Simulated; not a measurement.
**PaGe₂ (ZrSi2-type structure): a workflow**

Computed with an electronic-structure code (plane waves, PAW, 420 eV cutoff): PBE+U (U_eff = 3 eV on Pa 5f), scalar-relativistic, collinear spin, Γ-centred 6×6×6 mesh, 0.05 eV Gaussian smearing; PAW files: the program's generated set soft_2.

This is a trial structure made by placing the elements on a prototype's sites, so it needn't be the stable form.

Starting cell:

```xyz
6
Lattice="2.0458 -8.0735 0.0000 2.0458 8.0735 0.0000 0.0000 0.0000 4.0258" Properties=species:S:1:pos:R:3 pbc="T T T"
Pa    2.0458   -1.6793    1.0064
Pa    2.0458    1.6793    3.0193
Ge    2.0458   -7.0885    1.0064
Ge    2.0458    7.0885    3.0193
Ge    2.0458    4.0368    1.0064
Ge    2.0458   -4.0368    3.0193
```

Moments typed, the run going on from the state of an earlier one (μB, in the order of the atoms): 2.0, 2.0, 0.0, 0.0, 0.0, 0.0.

The first steps of the search for zero pressure:

```
run  level  k-mesh        kind  V (Å³/atom)  P (GPa)  gap on the mesh (eV)  largest moment (μB)
  1  PBE+U   6×6×6  fixed cell        22.16      2.1                 metal                 0.85
```

**Question.** At which volume does PBE+U reach zero pressure?

**Answer.** 22.72 Å³/atom, about 2.5 % over the start.

The steps that followed:

```
run  level  k-mesh                                   kind  V (Å³/atom)  P (GPa)  E − E(final) (meV/atom)  gap on the mesh (eV)  largest moment (μB)
  2  PBE+U   6×6×6  shape and atoms relaxed, volume fixed        22.16      2.4                        –                 metal                 0.88
  3  PBE+U   6×6×6  shape and atoms relaxed, volume fixed        22.51      0.8                        –                 metal                 0.89
  4  PBE+U   6×6×6  shape and atoms relaxed, volume fixed        22.72      0.0                        –                 metal                 0.90
  5  PBE+U   6×6×6  shape and atoms relaxed, volume fixed        22.72      0.0                      0.0                 metal                 0.90
  6  PBE+U   6×6×6  shape and atoms relaxed, volume fixed        22.63      0.3                      0.1                 metal                 0.89
  7  PBE+U   6×6×6  shape and atoms relaxed, volume fixed        22.72      0.0                      0.0                 metal                 0.90
```

Cell and atoms are those of this level's equilibrium.

The final structure (symmetry read at 0.01 Å). Symmetry: Cmcm, No. 63, orthorhombic system. The conventional cell has a = 4.074 Å, b = 16.520 Å, c = 4.050 Å, α = 90.00°, β = 90.00°, γ = 90.00°. Pa (site symmetry m2m) has 10 Ge at 3.01 to 3.30 Å as nearest neighbours. Ge (site symmetry m2m) has 2 Ge at 2.64 Å and 4 Pa at 3.01 Å as nearest neighbours. Ge (site symmetry m2m) has 4 Ge at 2.87 Å and 4 Pa at 3.12 Å as nearest neighbours. (Neighbours are counted to 15 % beyond the shortest distance.)

```json
{"atom": "Pa", "site": "4c", "symmetry": "m2m", "x": "0.0000", "y": "0.3936", "z": "0.7500"}
{"atom": "Ge", "site": "4c", "symmetry": "m2m", "x": "0.0000", "y": "0.0511", "z": "0.7500"}
{"atom": "Ge", "site": "4c", "symmetry": "m2m", "x": "0.5000", "y": "0.2503", "z": "0.7500"}
```

- Of 6 converged starts of the open shells, 5 reached the lowest state found; the highest ended 90 meV/atom above it.
- Among 4 magnetic starts the lowest energy, to 0.5 meV/atom, came from: antiferromagnetic in the cell, signs +-. The next state (small parallel starting moments) lies 1.1 meV/atom higher.
- At the final geometry the gap, band path included, is zero (metallic) and the site spin moments are Pa 0.90 μB.
- The equation of state gives B0 = 91 GPa and B0′ = 4.2.
- The runs in the table took roughly 40 core-minutes.

With a Hubbard U or exact exchange the result depends on the state in which the open shell ends, and a lower one can't be excluded. These numbers lack spin–orbit coupling. Site moments are of spin, integrated over atomic spheres. A U this large suits insulating oxides and halides; in metallic or weakly ionic compounds it tends to overlocalise the f shell and to swell the cell, often by several per cent. Moments, order and f weight that it makes in a metal aren't predictions.
